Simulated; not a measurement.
CHCl3 on the (100) surface of TiC, space group Fm-3m (No. 225) (top face towards +c; held atoms: 1, 2, 3, 4, 5, 6, 7, 8, 9, 10, 11, 12, 13, 14, 15, 16), one molecule per 36.8 Å². Starting structure (upright, lowest atom Cl over a bridge C-Ti site; the molecule's atoms stand last):

```yaml
crystal:
  lattice:
    - [6.06863, 0.00000, 0.00000]
    - [0.00000, 6.06863, 0.00000]
    - [0.00000, 0.00000, 27.18435]
  atoms:
    - { symbol: Ti, position: [0.25000, 0.25000, 0.29429] }
    - { symbol: Ti, position: [0.25000, 0.75000, 0.29429] }
    - { symbol: Ti, position: [0.75000, 0.25000, 0.29429] }
    - { symbol: Ti, position: [0.75000, 0.75000, 0.29429] }
    - { symbol: C, position: [0.50000, 0.50000, 0.29429] }
    - { symbol: C, position: [0.50000, 0.00000, 0.29429] }
    - { symbol: C, position: [0.00000, 0.50000, 0.29429] }
    - { symbol: C, position: [0.00000, 0.00000, 0.29429] }
    - { symbol: Ti, position: [0.50000, 0.50000, 0.37321] }
    - { symbol: Ti, position: [0.50000, 0.00000, 0.37321] }
    - { symbol: Ti, position: [0.00000, 0.50000, 0.37321] }
    - { symbol: Ti, position: [0.00000, 0.00000, 0.37321] }
    - { symbol: C, position: [0.75000, 0.75000, 0.37321] }
    - { symbol: C, position: [0.75000, 0.25000, 0.37321] }
    - { symbol: C, position: [0.25000, 0.75000, 0.37321] }
    - { symbol: C, position: [0.25000, 0.25000, 0.37321] }
    - { symbol: Ti, position: [0.75000, 0.75000, 0.45136] }
    - { symbol: Ti, position: [0.75000, 0.25000, 0.45136] }
    - { symbol: Ti, position: [0.25000, 0.75000, 0.45136] }
    - { symbol: Ti, position: [0.25000, 0.25000, 0.45136] }
    - { symbol: C, position: [0.00000, 0.00000, 0.45199] }
    - { symbol: C, position: [0.00000, 0.50000, 0.45199] }
    - { symbol: C, position: [0.50000, 0.00000, 0.45199] }
    - { symbol: C, position: [0.50000, 0.50000, 0.45199] }
    - { symbol: Ti, position: [0.00000, 0.00000, 0.52842] }
    - { symbol: Ti, position: [0.00000, 0.50000, 0.52842] }
    - { symbol: Ti, position: [0.50000, 0.00000, 0.52842] }
    - { symbol: Ti, position: [0.50000, 0.50000, 0.52842] }
    - { symbol: C, position: [0.25000, 0.25000, 0.53305] }
    - { symbol: C, position: [0.25000, 0.75000, 0.53305] }
    - { symbol: C, position: [0.75000, 0.25000, 0.53305] }
    - { symbol: C, position: [0.75000, 0.75000, 0.53305] }
    - { symbol: Cl, position: [0.60615, 0.28875, 0.71722] }
    - { symbol: C, position: [0.88020, 0.23617, 0.69729] }
    - { symbol: Cl, position: [0.00706, 0.04456, 0.73786] }
    - { symbol: Cl, position: [0.87500, 0.12500, 0.63679] }
    - { symbol: H, position: [0.97530, 0.39230, 0.69729] }
```

Computed with DFT PBE+D3(BJ), scalar-relativistic, plane waves, PAW. Plane waves to 420 eV, a k mesh through Γ of 3×3×1 on the computed 37-atom cell and Gaussian smearing (0.10 eV); no spin polarisation. A dipole correction removes the field between periodic images along c.

E_ads is per molecule, from the clean relaxed slab and the free relaxed molecule; negative means bound; no zero-point or thermal terms, forces under 0.04 eV/Å, and the free molecule is spin-polarised where open-shell. Heights count from the highest slab atom.

(1) How strongly does it adsorb?

(2) Does the molecule survive, and how close does it come to the surface?

(3) How do the dipole along +c and the top face's work function change?

Each end is the local minimum that its start leads to.

## Answers

(1) -0.77 eV.

(2) It stays whole. Its lowest atom lies 2.62 Å over the highest slab atom; shortest contacts Cl–Ti 2.76 Å.

(3) The dipole changes by +0.279 e·Å a cell, the work function by -1.36 eV.

Wall times, where recorded: PBE+D3(BJ) cell relaxation (2 atoms), 3.3 s; PBE+D3(BJ) single point (3 runs, 5 to 37 atoms), 4.3 to 61 s each; PBE+D3(BJ) relaxation (4 runs, 5 to 37 atoms), 18 s to 31 min each. They ran on 4 threads of various Arm Neoverse and Intel Xeon processors. Launch command of the longest: `dft run input.yaml --threads 4 --pin off --max-ram 10240MiB --backend cpu --events-out ev --progress --plain --runs-dir out`. The times give a sense of scale, and aren't a controlled comparison. The hosts were shared with other jobs. The program was a development build.
